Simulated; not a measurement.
Ti:
```yaml
crystal:
  lattice:
    - [4.58056, 0.00000, 0.00000]
    - [-2.29028, 3.96688, 0.00000]
    - [0.00000, 0.00000, 2.83109]
  atoms:
    - { symbol: Ti, position: [0.00000, 0.00000, 0.00000] }
    - { symbol: Ti, position: [0.33333, 0.66667, 0.50000] }
    - { symbol: Ti, position: [0.66667, 0.33333, 0.50000] }
```

Relaxed with PBE. Special points in fractions of this cell's reciprocal vectors: Γ (0.000, 0.000, 0.000); M (0.500, 0.000, 0.000); K (0.333, 0.333, 0.000); A (0.000, 0.000, 0.500); L (0.500, 0.000, 0.500); H (0.333, 0.333, 0.500).

Problem. List the band energies nearest the Fermi level at these points for the unnamed program at the PBE level (PAW).

Solution. In eV from the Fermi level; about four levels below and three above (degenerate sets whole), none deeper than 8.9 eV; points with the same levels are listed once.

```csv
k,below,above
Γ,-0.71 -0.71 -0.61 -0.61 -0.02,0.68 1.29 1.29
M,-2.60 -0.40 -0.38 -0.35,0.06 0.54 1.05
K,-3.13 -3.13 -0.28 -0.28 -0.09,0.11 0.38 0.38
A,-2.07 -2.07 -1.73 -1.61 -1.61,1.06 1.06 1.25 1.25
L,-1.68 -1.16 -0.68 -0.63,0.37 0.82 0.93
H,-1.42 -1.42 -1.10 -1.10 -0.94,0.66 0.66 0.79 0.79
```

Space group P6/mmm. This is a known high-pressure phase of the composition, computed here at zero pressure and temperature. The PBE relaxation kept the symmetry of its start; whether a distortion lowers the energy is not shown. The run is not spin-polarised.

Potentials: the later of the program's two PAW sets.
